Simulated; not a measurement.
KNbO3:
```cif
data_KNbO3
_chemical_formula_sum 'K1 Nb1 O3'
_space_group_name_H-M_alt 'P 1'
_space_group_IT_number 1
_cell_length_a 3.98651
_cell_length_b 3.98651
_cell_length_c 3.98651
_cell_angle_alpha 90.000
_cell_angle_beta 90.000
_cell_angle_gamma 90.000
loop_
_space_group_symop_operation_xyz
  'x, y, z'
loop_
_atom_site_label
_atom_site_type_symbol
_atom_site_fract_x
_atom_site_fract_y
_atom_site_fract_z
_atom_site_occupancy
K1 K 0.00000 0.00000 0.00000 1
Nb1 Nb 0.50000 0.50000 0.50000 1
O1 O 0.00000 0.50000 0.50000 1
O2 O 0.50000 0.50000 0.00000 1
O3 O 0.50000 0.00000 0.50000 1
```

Relaxed with PBEsol. Plane-wave PAW PBEsol gives a gap of 1.53 eV.

Question: What gap does HSE06 give on the same cell (PAW)?

Answer: 2.83 eV, 1.30 eV more. The hybrid was solved on a coarser mesh and at special points; its gap is the smallest among all of these.

```csv
k,v1 PBEsol,c1 PBEsol,v1 HSE06,c1 HSE06
Γ,-0.65,1.53,-0.71,2.83
R,0.00,5.46,[?],[?]
M,-0.04,4.27,[?],[?]
X,-0.85,1.65,[?],[?]
```

Question: Top valence (v1) and lowest conduction level (c1) in eV from each method's valence maximum (which need not be a listed point): supply the withheld HSE06 values.

Answer: 
- M, v1 HSE06: -0.04
- M, c1 HSE06: 5.75
- X, v1 HSE06: -0.93
- X, c1 HSE06: 2.96
- R, v1 HSE06: 0.00
- R, c1 HSE06: 7.11

Cost on shared cores: the PBEsol run (SCF on a 7×7×7 mesh, then bands and DOS) roughly 19 core-seconds, the HSE06 run (SCF on 4×4×4, then a few points) about 70 core-seconds (a rough figure); the tasks are unlike.

Space group Pm-3m (cubic perovskite). This is a known high-temperature phase of the composition, computed here at zero pressure and temperature. The PBEsol relaxation kept the symmetry of its start; its stability against distortions is not shown here. The run is not spin-polarised. Scalar-relativistic: spin–orbit coupling is off unless named, which matters more the heavier the elements.

Potentials: the later of the program's two PAW sets.
